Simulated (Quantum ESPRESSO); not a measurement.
# Moving one atom in Ge4AlSi2N

Calculated results; nothing here was measured. They come from pw.x of Quantum ESPRESSO 7.5, a plane-wave density functional program, with PseudoDojo standard norm-conserving files (v0.5 for PBE, v0.4.1 for LDA and PBEsol). The cells are made up: elements, strain and atom displacements were drawn at random, and nothing was relaxed. There is no spin polarisation, spin-orbit coupling or dispersion term.

The cell has 8 sites of a zincblende or diamond lattice. Sites 1 to 4 hold Ge Ge Ge Al; sites 5 to 8 hold Ge Si N Si. Cell vectors in Å: (5.718, 0.056, -0.018); (0.056, 5.925, 0.005); (-0.018, 0.005, 5.822). Settings: PBE, cutoff 1143 eV, 6 x 6 x 6 k mesh shifted by half a step, Fermi-Dirac smearing of 0.1 eV.

Each run shifts the N atom on site 7 along x and leaves all else fixed. Site 2 is one of its nearest neighbours. E is the free energy of the cell above the lowest run shown.

| run | shift (Å) | Fx on site 7 (eV/Å) | Fx on site 2 (eV/Å) | P (GPa) | E (meV) |
| --- | --- | --- | --- | --- | --- |
| 1 | -0.0933 | 0.427 | -0.751 | -8.12 | 56.5 |
| 2 | -0.0247 | 0.322 | -0.762 | -8.19 | 30.8 |
| 3 | 0.0122 | 0.263 | -0.763 | -8.22 | 20.0 |
| 4 | 0.0255 | 0.241 | -0.762 | -8.23 | 16.6 |
| 6 | 0.0748 | 0.158 | -0.755 | -8.25 | 6.8 |
| 7 | 0.1437 | 0.038 | -0.734 | -8.27 | 0.0 |
| 5 | 0.0583 | ? | ? | ? | ? |

A rerun of one of these cells at 1437 eV and k mesh 8 x 8 x 8 moved values by no more than 0.003 eV in the cell's energy, 0.02 GPa in stress and 0.006 eV/Å in force.

## Worked fit

A parabola through the six runs shown gives Fx on site 7 = 0.282 - 1.61 u - 0.6 u² eV/Å, with u in Å and a scatter of 0.001 eV/Å. Minus the slope, 1.61 ± 0.01 eV/Å², is this atom's force constant along x at u = 0, with its periodic images moving too. The fitted force does not vanish within the range. The error is the larger of the fit's own and the change that a cubic makes, rounded up.

## Withheld run

Question: what Fx on site 7 should run 5 give?

The fit gives 0.186 eV/Å. The calculation gave 0.186 eV/Å.

| run | shift (Å) | Fx on site 7 (eV/Å) | Fx on site 2 (eV/Å) | P (GPa) | E (meV) |
| --- | --- | --- | --- | --- | --- |
| 5 | 0.0583 | 0.186 | -0.758 | -8.25 | 9.6 |